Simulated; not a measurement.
# Is this Nb₂Te stable against decomposition?

All numbers below come from DFT PBE, scalar-relativistic, plane waves, PAW. All cells share a 420 eV cutoff and Γ-centred k meshes spaced at most about 0.3 Å⁻¹ (about 0.25 or finer for metals, 2π included). No spin polarisation.

Energies over the elements count from the elements' standard structures at the same level, with no fitted energy shifts.

These are static total energies at zero pressure. These runs have no spin–orbit coupling, which can matter for Te. The reference form of Te is held partly by dispersion forces, which this level lacks.

The competitors are the elements and 7 reference phases of this chemical system (from databases or known types: Nb2Te3, Nb3Te, Nb3Te4, Nb5Te4, NbTe, NbTe2, NbTe4), relaxed at the same level; other known phases may be missing.

The candidate was reached from: BaGa2 type (P6/mmm).

```cif
data_structure
_symmetry_space_group_name_H-M 'P 1'
_symmetry_Int_Tables_number 1
_cell_length_a 4.7096
_cell_length_b 4.7096
_cell_length_c 3.2004
_cell_angle_alpha 90.000
_cell_angle_beta 90.000
_cell_angle_gamma 120.000
_cell_volume 61.48
loop_
_atom_site_label
_atom_site_type_symbol
_atom_site_fract_x
_atom_site_fract_y
_atom_site_fract_z
_atom_site_occupancy
Nb1 Nb 0.33333 0.66667 0.50000 1
Nb2 Nb 0.66667 0.33333 0.50000 1
Te1 Te 0.00000 0.00000 0.00000 1
```

The lowest competing mixture at this composition:

```json
{"phase": "Nb", "space group": "-", "source": "element", "share of atoms": "0.2500", "ΔE_f (eV/atom)": "0.000"}
{"phase": "Nb5Te4", "space group": "I4/m (No. 87)", "source": "COD", "share of atoms": "0.7500", "ΔE_f (eV/atom)": "-0.368"}
```

Task: What are the hull's energy here, the candidate's formation energy and its margin?

Result: The hull lies at -0.276 eV/atom, the weighted sum of the last column. The candidate has 0.530 eV/atom, which is 0.81 eV/atom above it. The candidate matches no cell in the subsets of the Crystallography Open Database and the Materials Project at hand. The margin is far too high for a likely synthesis.
